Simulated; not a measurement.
YN (rock salt)

```yaml
crystal:
  lattice:
    - [0.00000, 2.45292, 2.45292]
    - [2.45292, 0.00000, 2.45292]
    - [2.45292, 2.45292, 0.00000]
  atoms:
    - { symbol: Y, position: [0.50000, 0.50000, 0.50000] }
    - { symbol: N, position: [0.00000, 0.00000, 0.00000] }
```

The slice is a {100} plane (indices of the conventional cell) through the point (0.000, 0.000, 0.000) (fractional), spanned by u = [100] and v = [0 1 -1] in vectors of this cell: u (3.47 Å) and v (3.47 Å, at 90° to u). It covers one period; positions are fractions (u, v).

Level of theory: PBE (plane waves to 420 eV, PAW, scalar-relativistic). k mesh 12×12×12. Near the nuclei the fields are pseudised (PAW); where an atom keeps semicore shells as valence, they peak there. The relaxation of YN began in Pnma and ended in this group. YN is run without spin polarisation. YN was relaxed with its symmetry unable to fall.

### Question
What is the ELF at the density minimum of the shortest Y–N line in this plane (2.45 Å)?

### Answer
0.2.

### Question
What is the valence density on the shortest Y–N line in this plane (2.45 Å), at its minimum between the atoms?

### Answer
0.34 e/Å³.

### Question
Sketch the valence electron density on this plane as a map.

### Answer
```
v \ u  0.00  0.08  0.17  0.25  0.33  0.42  0.50  0.58  0.67  0.75  0.83  0.92
-----  ----  ----  ----  ----  ----  ----  ----  ----  ----  ----  ----  ----
0.88    0.4   0.3   0.0  -0.3  -0.6  -0.8  -0.8  -0.8  -0.6  -0.3   0.0   0.3
0.75   -0.2  -0.3  -0.4  -0.5  -0.3  -0.1   0.0  -0.1  -0.3  -0.5  -0.4  -0.3
0.62   -0.8  -0.8  -0.6  -0.2   0.3   0.5   0.6   0.5   0.3  -0.2  -0.6  -0.8
0.50   -1.0  -0.9  -0.6   0.0   0.4   0.6   0.5   0.6   0.4   0.0  -0.6  -0.9
0.38   -0.8  -0.8  -0.6  -0.2   0.3   0.5   0.6   0.5   0.3  -0.2  -0.6  -0.8
0.25   -0.2  -0.3  -0.4  -0.5  -0.3  -0.1   0.0  -0.1  -0.3  -0.5  -0.4  -0.3
0.12    0.4   0.3   0.0  -0.3  -0.6  -0.8  -0.8  -0.8  -0.6  -0.3   0.0   0.3
0.00    0.5   0.5   0.2  -0.2  -0.6  -0.9  -1.0  -0.9  -0.6  -0.2   0.2   0.5
```

Values: log₁₀ of the valence density in e/Å³. The scale is logarithmic, as a density can span decades between atoms and voids.
